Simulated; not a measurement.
# Structures of ScGe₂: which is lowest?

Plane-wave DFT with scalar-relativistic PAW potentials, cutoff 420 eV, Γ-centred meshes chosen by cell and gap, Gaussian smearing with energies taken to zero width. Every cell was relaxed (cell and atoms) in a run of its own, within the symmetry of its start. Functional: PBEsol.

Relaxed structures (starts from databases or built by putting these elements on another compound's sites):
A. Cmmm, 6 atoms in the computed cell, a = 3.826 Å, b = 14.396 Å, c = 3.883 Å; sites (symmetry × multiplicity) Sc m2m × 4, Ge m2m × 4 + mmm × 2 + mmm × 2; start: built
B. Cmcm, 6 atoms in the computed cell, a = 3.853 Å, b = 14.638 Å, c = 3.779 Å; sites (symmetry × multiplicity) Sc m2m × 4, Ge m2m × 4 + m2m × 4; start: database

Task: Rank them by energy. Could pressure change the order?

Result:
```tsv
structure	group	E − E(lowest) (meV/atom)	V (Å³/atom)	gap on mesh (eV)
B	Cmcm	0.0	17.76	0.00
A	Cmmm	35	17.82	0.00
```

B is lowest, 35 meV/atom under A. The lowest is also the densest of these, so pressure wouldn't bring one of the others in at first order. Other structures may lie lower than all of these, and vibrations aren't counted.

Time and hardware: of two timed runs behind this (PBEsol cell relaxation; inputs of 6 atoms), the shorter took 3.9 min of wall time and the longer 4.8 min, on 1 to 2 threads of Arm Neoverse V2 or Intel Xeon Platinum 8259CL (Skylake/Cascade Lake). The hosts were shared, and the program was a development build.
